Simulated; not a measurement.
Given:

ReSe2:
```
ReSe2
1.0
    6.61240     0.00000     0.00000
    1.74188     1.21393    -6.51241
    3.35996     5.89842     0.00000
Re Se
4 8
Direct
  0.74897   0.50816   0.31559
  0.25103   0.49184   0.68441
  0.19579   0.50283   0.29147
  0.80421   0.49717   0.70853
  0.86717   0.78795   0.38244
  0.13283   0.21205   0.61756
  0.38232   0.75507   0.34040
  0.61768   0.24493   0.65960
  0.11611   0.28106   0.10920
  0.88389   0.71894   0.89080
  0.61799   0.30761   0.13566
  0.38201   0.69239   0.86434
```

This is the r²SCAN+D4-relaxed structure. x, y and z are the axes in which the lattice vectors are written.

Task: All from DFT-r²SCAN+D4 with PAW potentials, unless another level is named. Give the electron effective mass.

Result: 0.52, 0.70, 3.9 mₑ (principal values).

Task: Give the band gap.

Result: 1.20 eV (indirect).

Task: Next, the valence-band maximum?

Result: off the standard path, at k = (0.042, 0.193, 0.182).

Space group P-1. The workflow started from a Materials Project entry (that database holds measured and hypothetical structures alike); the Crystallography Open Database files this formula in space group No. 2, but the cells were not matched. Its standing as an ambient phase is unchecked. The r²SCAN+D4 relaxation kept the symmetry of its start; whether a distortion lowers the energy is not shown. The run is not spin-polarised. Scalar-relativistic: spin–orbit coupling is off unless named, which matters more the heavier the elements.

Potentials: the later of the program's two PAW sets.
